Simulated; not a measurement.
MgS (rock salt)

```yaml
crystal:
  lattice:
    - [0.00000, 2.56459, 2.56459]
    - [2.56459, 0.00000, 2.56459]
    - [2.56459, 2.56459, 0.00000]
  atoms:
    - { symbol: Mg, position: [0.50000, 0.50000, 0.50000] }
    - { symbol: S, position: [0.00000, 0.00000, 0.00000] }
```

The slice is a {110} plane (indices of the conventional cell) through the point (0.500, 0.500, 0.500) (fractional), spanned by u = [100] and v = [1 -1 -1] in vectors of this cell: u (3.63 Å) and v (5.13 Å, at 90° to u). It covers one period; positions are fractions (u, v).

Method: LDA (plane waves to 420 eV, PAW, scalar-relativistic). k mesh 11×11×11. Inside the PAW spheres the values are not all-electron values, and peaks at nuclei hang on which shells count as valence. MgS was relaxed with its symmetry unable to fall. The relaxation of MgS began in Pnma and ended in this group.

### Question
Sketch the electrostatic potential energy of an electron, from the cell's mean on this plane as a map.

### Answer
```
v \ u  0.00  0.10  0.20  0.30  0.40  0.50  0.60  0.70  0.80  0.90
-----  ----  ----  ----  ----  ----  ----  ----  ----  ----  ----
0.93      x     x     x   2.7   6.7   7.8   6.7   2.7     x     x
0.86      x     x   0.3   5.1   7.5   8.1   7.4   5.1   0.3     x
0.79    1.5   2.7   5.0   7.0   8.1   8.4   8.1   7.0   5.0   2.7
0.71    2.3   3.7   6.2   7.8   8.3   8.4   8.3   7.8   6.2   3.7
0.64      x     x   1.9   6.9   8.1   8.1   8.1   6.9   1.9     x
0.57      x     x     x   4.7   7.5   7.8   7.5   4.7     x     x
0.50      x     x     x   3.4   7.2   7.6   7.2   3.4     x     x
0.43      x     x     x   4.7   7.5   7.8   7.5   4.7     x     x
0.36      x     x   1.9   6.9   8.1   8.1   8.1   6.9   1.9     x
0.29    2.3   3.7   6.2   7.8   8.3   8.4   8.3   7.8   6.2   3.7
0.21    1.5   2.7   5.0   7.0   8.1   8.4   8.1   7.0   5.0   2.7
0.14      x     x   0.3   5.1   7.4   8.1   7.5   5.1   0.3     x
0.07      x     x     x   2.7   6.7   7.8   6.7   2.7     x     x
0.00      x     x     x   1.6   6.3   7.6   6.3   1.6     x     x
```

Values: electrostatic potential energy of an electron, from the cell's mean, in eV. Points within 1 Å of a nucleus are blanked (x), as the pseudised field means little there. The zero, the cell's mean, hangs on the PAW cores.
